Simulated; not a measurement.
Starting cell, CrCuO2 (delafossite type, space group R-3m):

```xyz
4
Lattice="1.4819 0.8556 5.6401 -1.4819 0.8556 5.6401 0.0000 -1.7111 5.6401" Properties=species:S:1:pos:R:3 pbc="T T T"
Cu     0.0000     0.0000     0.0000
Cr     0.0000     0.0000     8.4602
O      0.0000     0.0000     1.8295
O      0.0000     0.0000    15.0910
```

In this cell atom 1 (Cu, nearest neighbour O at 1.829 Å; its periodic images, 3.0 Å or more away, move with it) is moved by s towards the nearest neighbour, unit vector (0.000, 0.000, -1.000); all other atoms and the cell stay fixed.

Calculation: PBEsol (plane waves to 420 eV, PAW, scalar-relativistic). k mesh 10×10×10 (Γ-centred), Fermi-Dirac smearing 0.05 eV. Energies are smeared free energies. Left out: 2 of 11 points, with atoms too close for the PAW data. CrCuO2 is run spin-polarised and with no Hubbard U. CrCuO2 was relaxed with its symmetry unable to fall. Relaxed CrCuO2 ends ferromagnetic. Other magnetic orders were not checked, so this need not be the ground state. The zero of ΔE is the undisplaced structure.

```tsv
s (Å)	ΔE (meV/cell)
-0.296	1427
-0.222	735
-0.148	306
-0.074	73
0.000	0
0.074	73
0.148	306
0.222	735
0.296	1427
```

Problem. What force constant k = d²E/ds² at s = 0 does the table give?

Solution. 26 eV/Å². It is the second difference of the nearest points, corrected with the next pair.

Problem. With k = 26.42 eV/Å² from the forces, is the well harmonic out to s = 0.296 Å?

Solution. ½ks² = 1157 meV/cell against the computed 1427 meV/cell, so the well is stiffer than harmonic there.

(A displaced cell: forces are minus the slopes of the energy, force constants its curvatures, and phonons follow from these.)
